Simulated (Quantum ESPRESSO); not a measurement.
Field gradients of ScOF from PBE PAW (JTH datasets; density from pw.x of a modified build of Quantum ESPRESSO, gradients reconstructed from it by a script), 22.5 Ha, k-mesh 5×5×5 through Γ:

```
ScFO
1.0
    5.18428     0.00000     0.00000
    0.00000     5.15595     0.00000
   -0.89897     0.00000     5.17202
Sc O F
4 4 4
Direct
  0.69219   0.47249   0.28775
  0.30781   0.52751   0.71225
  0.30781   0.97249   0.21225
  0.69219   0.02751   0.78775
  0.54410   0.74629   0.01216
  0.45590   0.25371   0.98784
  0.45590   0.24629   0.48784
  0.54410   0.75371   0.51216
  0.94311   0.32531   0.65783
  0.05689   0.67469   0.34217
  0.05689   0.82531   0.84217
  0.94311   0.17469   0.15783
```
The geometry is a computed Materials Project entry, not a measured one. It is ScOF in P2₁/c; whether this form has been observed was not checked. Stability against distortions was not tested. The run has no spin polarisation.

Vzz is the sum of three terms, each taken along its main axis: the smooth valence density, the ions (nucleus and frozen core) with the augmentation charges of all other spheres, and the all-electron minus smooth density in the atom's own sphere. The split hangs on the datasets.  Cores are frozen. Against all-electron runs on small test molecules, this scheme's |Vzz| missed by −11 % on Sc, −2 to +6 % on O, −6 to +4 % (−29 % in KF) on F. Where η passes 0.9 the sign of Vzz means little.

| site | smooth valence density | ions and other spheres | own sphere | Vzz (a.u.) |
|---|---|---|---|---|
| O (atoms 5, 6, 7, 8) | -0.065 | 0.086 | [?] | [?] |

Problem. Fill in the missing entries.

Solution. 
- O (atoms 5, 6, 7, 8), own sphere: 0.056
- O (atoms 5, 6, 7, 8), Vzz (a.u.): 0.076
